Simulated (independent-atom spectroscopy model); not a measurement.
Model calculation of the angle-resolved photoelectron peak ratio of a uniform film on a substrate, with effective attenuation lengths from TPP-2M inelastic mean free paths (nominal band gaps) corrected for elastic scattering by the single-scattering albedo, Dirac-Hartree-Slater cross sections, magic-angle geometry in the dipole approximation. Angles are from the surface normal. Film Rh (12.03 g/cm³) on SiC (3.21 g/cm³), photon energy 1486.7 eV, peaks Rh 3d5/2 (film) and C 1s (substrate).

Attenuation lengths: 1.22 nm for the film peak in the film, 1.24 nm for the substrate peak in the film and 2.32 nm in the substrate.

Question: The model is R = R∞·[1 − exp(−d/(L_f cos θ))]/exp(−d/(L_s cos θ)), with L_f and L_s the lengths of the film and substrate peaks in the film, and R∞ = 6.383 the ratio of the two bulk signals. How thick is the film?

| emission angle (°) | film/substrate ratio |
| --- | --- |
| 0 | 92.1 |
| 10 | 96.4 |
| 20 | 111 |
| 30 | 144 |
| 40 | 220 |
| 45 | 299 |

Answer: d = 3.4 nm. At normal emission 1 − exp(−d/L_f) = 0.938 and exp(−d/L_s) = 0.0650, which gives R ≈ 92.1.
